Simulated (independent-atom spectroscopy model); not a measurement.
**Microprobe k-ratios of Ca₂Bi**

Material: Ca₂Bi, density 5.212 g/cm³ (from a cell in the Crystallography Open Database). k-ratios are calculated against notional pure-element standards by Monte Carlo with 8000 tracks; absorption is included, secondary fluorescence is not, and H to Be give no line.

Beam 20 keV at normal incidence, take-off angle 40°.

```csv
line,mass share (%),k-ratio,k / mass fraction,escaping fraction,mean depth (nm)
Ca Kα,27.7,0.242,0.87,0.67,510
Bi Mα,72.3,0.682,0.94,0.73,540
```

Run: 0.90 s of CPU time on 1 thread of Intel(R) Xeon(R) Processor @ 2.60GHz (shared host), peak memory 0.87 GiB. The time includes the standards where they had not yet been cached.
